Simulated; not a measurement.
**How the vibrations of Au change with volume**

Theory: DFT PBEsol, scalar-relativistic, plane waves, PAW. Settings: 420 eV plane-wave cutoff, Γ-centred 18×18×10 mesh, Fermi-Dirac smearing of 0.15 eV. No spin polarisation. Phonons by linear response, acoustic sum rule imposed.

Equilibrium structure at this level:
```
Au
1.0
     2.86329    0.00000    0.00000
    -1.43165    2.47969    0.00000
     0.00000    0.00000    4.79911
Au
2
Direct
  0.33333 0.66667 0.75000
  0.66667 0.33333 0.25000
```

In a metal, frequencies depend on the k mesh and the smearing, soft modes most. Spin–orbit coupling is left out, which can shift energies with elements as heavy as these.

Cells at 0.98 and 1.02 times the equilibrium volume were relaxed in shape and atoms as far as symmetry leaves them free; γ = −d ln ν / d ln V, modes matched by rank.

Question: Give the optical frequencies at Γ (cm⁻¹) at the three volumes and the mode Grüneisen parameters.

Answer:
| 0.98 V | V | 1.02 V | γ | degeneracy |
| --- | --- | --- | --- | --- |
| 43 | 40 | 36 | 4.40 | 2 |
| 156 | 146 | 137 | 3.21 | 1 |

Question: What pressures hold the two strained cells, and what bulk modulus follows?

Answer: 3.68 GPa at 0.98 V and -3.21 GPa at 1.02 V, so B = −dP/d ln V ≈ 172 GPa.

This form isn't the element's structure at ambient conditions.

Cost: 6 runs of about 6.8 core-minutes in all, on Intel Xeon Platinum 8259CL (Skylake/Cascade Lake) (shared hosts).